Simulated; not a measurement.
AlPt$_{3}$C (anti-perovskite, space group No. 221) under volume change, PBE in a plane-wave PAW code, scaled uniformly.

| V (Å³/atom) | E − E(relaxed) (meV/atom) | P (GPa) |
|---|---|---|
| 13.263 | 91.5 | 24.52 |
| 13.700 | 38.2 | 14.87 |
| 14.137 | 9.0 | 6.78 |
| 14.574 | 0.0 | 0.00 |
| 15.012 | 8.0 | -5.67 |
| 15.449 | 30.1 | -10.40 |
| 15.886 | 64.0 | -14.33 |

### Question
What does a third-order Birch–Murnaghan fit give for V₀, B₀ and B′?

### Answer
V₀ = 14.57 Å³/atom, B₀ = 206 GPa, B′ = 4.9.

Space group Pm-3m (anti-perovskite). The start of the workflow was typed in or built on a structure type; neither database checked (COD, Materials Project) lists it. Whether it is the stable phase at ambient conditions was not checked. Symmetry was held in the PBE relaxation; whether a distortion lowers the energy is not shown. The run is not spin-polarised. Its formation energy is positive at this level, so the cell may be metastable or incomplete. Scalar-relativistic: spin–orbit coupling is off unless named, which matters more the heavier the elements.

Potentials: the earlier of the program's two PAW sets.
